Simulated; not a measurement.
Here is the system:

V$_{3}$Au:
```
V3Au
1.0
    4.80865     0.00000     0.00000
    0.00000     4.80865     0.00000
    0.00000     0.00000     4.80865
V Au
6 2
Cartesian
  2.40432   1.20216   0.00000
  2.40432   3.60649   0.00000
  1.20216   0.00000   2.40432
  3.60649   0.00000   2.40432
  0.00000   2.40432   1.20216
  0.00000   2.40432   3.60649
  2.40432   2.40432   2.40432
  0.00000   0.00000   0.00000
```
The run is spin-polarised and ferromagnetic, with small parallel moments of about 0.19 μB on each V atom.

This is the PBEsol-relaxed structure.

**Question.** All from plane-wave PAW PBEsol, unless another level is named. Predict the bulk modulus (Birch–Murnaghan fit).

**Answer.** 209 GPa.

**Question.** Give the elastic constants (relaxed ions, GPa).

**Answer.** C11 = 386, C12 = 123, C44 = 60.3.

Space group Pm-3n (A15 (Cr3Si type)). The first step of the workflow began from a Materials Project structure, measured or hypothetical; the Crystallography Open Database copy checked does not list it. COD files the formula under space group No. 221. Whether it is the stable phase at ambient conditions was not checked. Symmetry was held in the PBEsol relaxation; its stability against distortions is not shown here. Spin order of the final state: ferromagnetic, the only order run, not a proven ground state. As this level gives no gap, shear constants depend on the k-mesh and smearing (Fermi–Dirac, 0.1 eV here). Spin–orbit coupling is left out wherever it is not named.

Potentials: the later of the program's two PAW sets.
